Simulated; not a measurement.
Mg2Sn (antifluorite type, space group Fm-3m)

```
Mg2Sn
1.0
    0.00000     3.38086     3.38086
    3.38086     0.00000     3.38086
    3.38086     3.38086     0.00000
Sn Mg
1 2
Direct
  0.00000   0.00000   0.00000
  0.25000   0.25000   0.25000
  0.75000   0.75000   0.75000
```

This relaxed cell (volume V₀) is scaled evenly in all directions, its shape held. Symmetry pins the atoms to their sites.

Level of theory: r2SCAN (plane waves to 500 eV, PAW, scalar-relativistic). k mesh 12×12×12 (Γ-centred), Fermi-Dirac smearing 0.05 eV. E stands for the smeared free energy. Mg2Sn was relaxed with its symmetry unable to fall. The zero of ΔE is the relaxed starting cell.

```json
[
 {"V (Å³/atom)": "24.217", "ΔE (meV/atom)": "14.7"},
 {"V (Å³/atom)": "24.603", "ΔE (meV/atom)": "8.1"},
 {"V (Å³/atom)": "24.990", "ΔE (meV/atom)": "3.5"},
 {"V (Å³/atom)": "25.376", "ΔE (meV/atom)": "0.8"},
 {"V (Å³/atom)": "25.763", "ΔE (meV/atom)": "0.0"},
 {"V (Å³/atom)": "26.149", "ΔE (meV/atom)": "0.8"},
 {"V (Å³/atom)": "26.535", "ΔE (meV/atom)": "3.2"},
 {"V (Å³/atom)": "26.922", "ΔE (meV/atom)": "6.9"},
 {"V (Å³/atom)": "27.308", "ΔE (meV/atom)": "12.0"}
]
```

What bulk modulus B₀ follows from a third-order Birch-Murnaghan fit?

45.9 GPa.

What is the fitted pressure derivative B₀′?

4.1.

(A scan under strain: stresses follow from slopes of the energy per volume, elastic moduli from its curvatures.)
